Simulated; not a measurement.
MoS₂:
```yaml
crystal:
  lattice:
    - [3.17410, 0.00000, 0.00000]
    - [-1.58705, 2.74885, 0.00000]
    - [0.00000, 0.00000, 12.48679]
  atoms:
    - { symbol: Mo, position: [0.33333, 0.66667, 0.25000] }
    - { symbol: Mo, position: [0.66667, 0.33333, 0.75000] }
    - { symbol: S, position: [0.33333, 0.66667, 0.62561] }
    - { symbol: S, position: [0.66667, 0.33333, 0.12561] }
    - { symbol: S, position: [0.66667, 0.33333, 0.37439] }
    - { symbol: S, position: [0.33333, 0.66667, 0.87439] }
```

Relaxed with r²SCAN+D4.

Problem. Give charges and volumes of the independent atoms from Bader basins, with the unnamed program at the r²SCAN+D4 level (PAW).

Solution. 

```tsv
atom	Bader charge (e)	Bader volume (Å³)
Mo1	+1.31	12.3
S3	-0.66	21.1
```

Space group P6_3/mmc. Symmetry was held in the r²SCAN+D4 relaxation; phonons on a q-mesh show no instability. No spin polarisation was allowed.

Potentials: the later of the program's two PAW sets.
